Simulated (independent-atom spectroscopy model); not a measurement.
## Ca₂Os₂O₇: calculated X-ray and electron spectroscopy data

Density 6.978 g/cm³ (from a DFT-relaxed cell); formula mass 573 g/mol; mass fractions Ca 14.0 %, Os 66.4 %, O 19.6 %.

**Electron backscattering and penetration.** Monte Carlo simulation with 6000 electron tracks, free-atom Dirac elastic cross sections and the Joy-Luo stopping power; no straggling, secondaries or channelling.

Beam tilt 45° from the normal.

```tsv
beam (keV)	backscatter coefficient	mean exit energy / beam energy	depth holding 99 % of tracks (nm)	median deposition depth (nm)	radius holding 90 % of exits (nm)
10	0.45	0.75	420	110	250
20	0.47	0.77	1300	340	720
30	0.48	0.77	2500	680	1400
```

**Microprobe k-ratios.** k-ratios are calculated against notional pure-element standards by Monte Carlo with 8000 tracks; absorption is included, secondary fluorescence is not, and H to Be give no line. Absorption of lines under 1 keV comes from tables that are poor there, so their k-ratios are uncertain by tens of per cent; lines near an edge of the matrix are ill-defined too.

Beam 20 keV at normal incidence, take-off angle 40°.

```csv
line,mass share (%),k-ratio,k / mass fraction,escaping fraction,mean depth (nm)
Ca Kα,14.0,0.124,0.89,0.72,380
Os Lα,66.4,0.559,0.84,0.97,280
O Kα,19.6,0.0530,0.27,0.11,440
```

Of two timed runs behind this (inputs of 22 atoms), the shorter needed 0.83 s of wall time and the longer 1.6 s, on one thread of Intel Xeon at 2.6 GHz (Ice Lake). The hosts were shared, so the times are rough.
